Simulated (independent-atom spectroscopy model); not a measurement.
Simulated for a thin foil from relativistic binary-encounter-Bethe cross sections with tabulated yields, Coster-Kronig feeding and branching; no absorption or detector response. Only a fixed set of main lines is modelled (Kα, Kβ; from Sc Lℓ, Lη, Lα, Lβ1-4,6,15, Lγ1-3; from Gd Mα and Mβ, which are rough), and Siegbahn partners within 80 eV are merged at their weighted mean. Lines under 0.5 % are left out. Conditions: 200 keV beam, spectrum up to 20 keV.

Task: Every element of the compound shows at least one peak. Which elements are present, and in what ratio?

```csv
energy (keV),relative intensity
1.740,53.7
1.836,1.5
1.979,100.0
2.052,38.7
4.993,1.2
5.633,29.8
6.196,2.0
6.206,13.2
6.317,2.9
6.587,5.0
7.183,2.3
7.482,1.2
8.041,3.0
9.167,62.7
9.650,0.63
10.510,4.0
10.525,0.74
10.708,23.5
10.868,4.8
10.919,11.4
12.513,4.5
12.841,1.0
12.924,1.3
```

In this model the signal per atom, relative to the largest, is 0.537 for the peak at 1.740, 1.00 for the peak at 1.979, 0.596 for the peak at 5.633.

Result: SmSi₂Ir₂. Assignments: 1.740 Si Kα1,2, 1.836 Si Kβ1,3, 1.979 Ir Mα1,2, 2.052 Ir Mβ, 4.993 Sm Lℓ, 5.633 Sm Lα1,2, 6.196 Sm Lβ4, 6.206 Sm Lβ1, 6.317 Sm Lβ3, 6.587 Sm Lβ2,15, 7.183 Sm Lγ1, 7.482 Sm Lγ2,3, 8.041 Ir Lℓ, 9.167 Ir Lα1,2, 9.650 Ir Lη, 10.510 Ir Lβ4, 10.525 Ir Lβ6, 10.708 Ir Lβ1, 10.868 Ir Lβ3, 10.919 Ir Lβ2,15, 12.513 Ir Lγ1, 12.841 Ir Lγ2, 12.924 Ir Lγ3. Intensity over signal per atom gives Si 53.7/0.537 ≈ 100, Ir 100.0/1.00 ≈ 100, Sm 29.8/0.596 ≈ 50, in the ratio 2 : 2 : 1.
